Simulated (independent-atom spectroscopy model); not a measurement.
Simulated survey. Each area is atoms × Dirac-Hartree-Slater cross section × dipole angular factor (unpolarised light) × TPP-2M mean free path, with flat transmission and tabulated elemental binding energies, so there are no chemical shifts. The TPP-2M gap parameter is set to 0, which shortens the paths if the solid is an insulator. Listed are full shells bound by more than 14 eV, with kinetic energy above 150 eV and area above 1 % of the strongest (a doublet is listed only if both partners pass the cuts on binding and kinetic energy, and then whole if its stronger partner passes 1 %); Auger lines and the 2s levels of N, O and F are left out, and shallow levels are bands in real solids. Conditions: photon energy 1486.7 eV, 90° between source and analyser; density 8.681 g/cm³.

**Question.** Every element of the compound shows at least one peak. Which elements are present, and in what ratio?

| binding energy (eV) | relative intensity |
| --- | --- |
| 24.1 | 8.5 |
| 30.3 | 4.1 |
| 52.0 | 4.6 |
| 66.2 | 6.6 |
| 68.0 | 3.4 |
| 110.8 | 4.3 |
| 182.4 | 100.0 |
| 191.2 | 68.7 |
| 339.7 | 55.0 |
| 388.7 | 23.1 |
| 480.5 | 19.7 |
| 852.7 | 35.3 |
| 870.0 | 17.8 |
| 1008.6 | 11.8 |

In this model the signal per atom, relative to the largest, is 0.945 for the peak at 182.4, 1.00 for the peak at 852.7.

**Answer.** Yb₃Ni. Assignments: 24.1 Yb 5p3/2, 30.3 Yb 5p1/2, 52.0 Yb 5s, 66.2 Ni 3p3/2, 68.0 Ni 3p1/2, 110.8 Ni 3s, 182.4 Yb 4d5/2, 191.2 Yb 4d3/2, 339.7 Yb 4p3/2, 388.7 Yb 4p1/2, 480.5 Yb 4s, 852.7 Ni 2p3/2, 870.0 Ni 2p1/2, 1008.6 Ni 2s. Intensity over signal per atom gives Yb 100.0/0.945 ≈ 110, Ni 35.3/1.00 ≈ 35, in the ratio 3 : 1.
